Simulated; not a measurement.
Relaxed-ion elastic tensor of LiTiSe2 in space group P-3m1 (No. 164; Se on 2d, Ti on 1a, Li on 1b) in GPa (Voigt order), PBE+D3(BJ) in a plane-wave PAW code; density 5.10 g/cm³, 17.33 Å³ per atom.

|  | 1 | 2 | 3 | 4 | 5 | 6 |
|---|---|---|---|---|---|---|
| 1 | 131 | 35.1 | 35.0 | -1.3 | 0.0 | 0.0 |
| 2 | 35.1 | 131 | 35.0 | 1.3 | 0.0 | 0.0 |
| 3 | 35.0 | 35.0 | 106 | 0.0 | 0.0 | 0.0 |
| 4 | -1.3 | 1.3 | 0.0 | 49.8 | 0.0 | 0.0 |
| 5 | 0.0 | 0.0 | 0.0 | 0.0 | 49.8 | -1.3 |
| 6 | 0.0 | 0.0 | 0.0 | 0.0 | -1.3 | 48.1 |

### Question
Is the crystal mechanically stable?

### Answer
Yes: the smallest eigenvalue of C is 47.5 GPa.

### Question
Work out the Voigt, Reuss and Hill averages.

### Answer
K_V = 64.3, K_R = 63.7, K_H = 64.0; G_V = 47.1, G_R = 46.7, G_H = 46.9 GPa.

### Question
Give Young's modulus, Poisson's ratio, Pugh's ratio and the universal anisotropy index.

### Answer
E = 9KG/(3K + G) = 113 GPa; ν = 0.21; K/G = 1.36 (brittle by the Pugh limit of 1.75); A_U = 5G_V/G_R + K_V/K_R − 6 = 0.06.

### Question
Estimate the sound speeds and the Debye temperature.

### Answer
v_l = √((K + 4G/3)/ρ) = 4980 m/s, v_t = √(G/ρ) = 3030 m/s, mean 3350 m/s; Θ = (h/k)(3n/4πV)^(1/3) v_m = 386 K.

### Question
How much does each axis shrink under pressure?

### Answer
Linear compressibilities β_i = Σ_j S_ij (j = 1 to 3): x 4.7, y 4.7, z 6.3 per TPa.

A made-up cell: these elements were put on the sites of a structure type; the Crystallography Open Database copy checked does not list it. Its standing as an ambient phase is unchecked. The PBE+D3(BJ) relaxation kept the symmetry of its start; of distortions, only those at the zone centre were tested. The run is not spin-polarised. As this level gives no gap, shear constants depend on the k-mesh and smearing (Fermi–Dirac, 0.1 eV here).

Potentials: the later of the program's two PAW sets.
